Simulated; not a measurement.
# AuCu3-type RaGe3

Computed with an electronic-structure code (plane waves, PAW, 600 eV cutoff): PBE, scalar-relativistic, no spin polarisation, Γ-centred 8×8×8 mesh, 0.05 eV Gaussian smearing. The datasets are the program's generated set soft_2.

```
Ra Ge
1.0
     4.75505    0.00000    0.00000
     0.00000    4.75505    0.00000
     0.00000    0.00000    4.75505
Ra Ge
1 3
Direct
  0.00000 0.00000 0.00000
  0.00000 0.50000 0.50000
  0.50000 0.50000 0.00000
  0.50000 0.00000 0.50000
```

This is a trial structure made by placing the elements on a prototype's sites, so it needn't be the stable form.

The cell above was scaled in volume, its shape and atoms being fixed by the lattice's symmetry. Energies are counted from the cell above.

The cell is relaxed to zero pressure at this level.

```
V (Å³/atom)  ΔE (meV/atom)  P from the stress (GPa)
     25.400          12.09                     2.74
     25.803           6.25                     1.92
     26.341           1.55                     0.92
     26.878           0.00                     0.03
     27.416           1.27                    -0.77
     27.954           5.06                    -1.47
     28.760          14.73                    -2.38
     29.566          28.77                    -3.19
```

Task: Do the energies and the pressures agree? Compare −ΔE/ΔV between neighbouring points (1 meV/Å³ = 0.1602 GPa) with the mean of their pressures.

Result: 
```json
{"interval (Å³/atom)": "25.40 to 25.80", "−ΔE/ΔV (GPa)": "2.3", "mean P (GPa)": "2.3"}
{"interval (Å³/atom)": "25.80 to 26.34", "−ΔE/ΔV (GPa)": "1.4", "mean P (GPa)": "1.4"}
{"interval (Å³/atom)": "26.34 to 26.88", "−ΔE/ΔV (GPa)": "0.5", "mean P (GPa)": "0.5"}
{"interval (Å³/atom)": "26.88 to 27.42", "−ΔE/ΔV (GPa)": "-0.4", "mean P (GPa)": "-0.4"}
{"interval (Å³/atom)": "27.42 to 27.95", "−ΔE/ΔV (GPa)": "-1.1", "mean P (GPa)": "-1.1"}
{"interval (Å³/atom)": "27.95 to 28.76", "−ΔE/ΔV (GPa)": "-1.9", "mean P (GPa)": "-1.9"}
{"interval (Å³/atom)": "28.76 to 29.57", "−ΔE/ΔV (GPa)": "-2.8", "mean P (GPa)": "-2.8"}
```
They differ by 0.02 GPa at most.

Task: What do the two routes give for V0, B0 and B0′?

Result: A third-order Birch–Murnaghan fit of the energies: V0 = 26.90 Å³/atom, B0 = 42 GPa, B0′ = 4.7. A polynomial of P in ln V, with B = −dP/d ln V at P = 0: V0 = 26.90 Å³/atom, B0 = 42 GPa, B0′ = 4.9.

B0·V0 = 41.7 GPa × 26.90 Å³ = 6.99 eV/atom sets the scale: near the minimum ΔE ≈ ½ B0 V0 x², with x = V/V0 − 1, and a pressure of 0.4 GPa squeezes the volume by about 1 %. At the ends of the curve: x = −5.6 % predicts 10.8 meV/atom and the run gives 12.1; x = +9.9 % predicts 34.5 meV/atom and the run gives 28.8. The curve is steeper than the parabola on the compressed side and flatter on the expanded side: the bulk modulus rises with pressure.

Scalar-relativistic only: spin–orbit splittings of the heavy atoms' levels are missing. The run is a metal.

Timing: 8 of the runs behind this (PBE single point; inputs of 4 atoms) took 11 to 40 s of wall time each (median 11 s), on 2 threads (processor not recorded). The program was a development build.
